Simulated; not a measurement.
N (P4_2/mnm), relaxed and computed with several functionals (plane waves, PAW).

```
functional  a (Å)  c (Å)  V (Å³/atom)  gap (eV)
----------  -----  -----  -----------  --------
r²SCAN+D4   4.057  5.238        21.56      7.67
PBEsol      4.476  5.759        28.85      7.41
r²SCAN        ___    ___          ___       ___
LDA         3.718  4.954        17.12      6.17
```

Problem. Complete the blanks.

Solution. 
- r²SCAN, a (Å): 4.205
- r²SCAN, c (Å): 5.376
- r²SCAN, V (Å³/atom): 23.76
- r²SCAN, gap (eV): 7.89

Not the usual ambient phase: N, P4_2/mnm (N on 4f). Gas or liquid at ambient conditions: N, P4_2/mnm (N on 4f). Weakly bound layers, chains or molecules computed without a dispersion correction, so cells and soft constants are ill determined: N, P4_2/mnm (N on 4f) with PBEsol; N, P4_2/mnm (N on 4f) with r²SCAN; N, P4_2/mnm (N on 4f) with LDA. All cells were relaxed under the symmetry of their starts (and spin orders); stability against distortions was not tested throughout.

Potentials: the later of the program's two PAW sets.

The program is a plane-wave DFT code.
